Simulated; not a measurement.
Given:

TiPbO3:
```
CELL_PARAMETERS angstrom
      3.85877     0.00000     0.00000
      0.00000     3.85877     0.00000
      0.00000     0.00000     4.26962
ATOMIC_POSITIONS crystal
  Ti 0.50000 0.50000 0.58316
  Pb 0.00000 0.00000 0.12350
  O  0.00000 0.50000 0.49396
  O  0.50000 0.00000 0.49396
  O  0.50000 0.50000 0.99563
```

This is the PBEsol-relaxed structure.

Problem. All from PBEsol (plane waves, PAW), unless another level is named. Give the smallest direct gap on the standard path.

Solution. 2.39 eV.

Problem. Next, the gap with spin–orbit coupling?

Solution. 1.68 eV.

Problem. Predict the hole effective mass.

Solution. 0.27, 0.62, 0.97 mₑ (principal values).

Problem. What about the conduction-band minimum?

Solution. at Z.

Problem. Give the weight of the conduction-edge state by species (Voronoi cells).

Solution. Ti 84 %, O 16 %.

Space group P4mm. Symmetry was held in the PBEsol relaxation; of distortions, only those at the zone centre were tested. The run is not spin-polarised. Scalar-relativistic: spin–orbit coupling is off unless named, which matters more the heavier the elements.

Potentials: the earlier of the program's two PAW sets. The files were generated under PBE; for other functionals the program regenerates the frozen cores, and for LDA and PBEsol the local potential too.
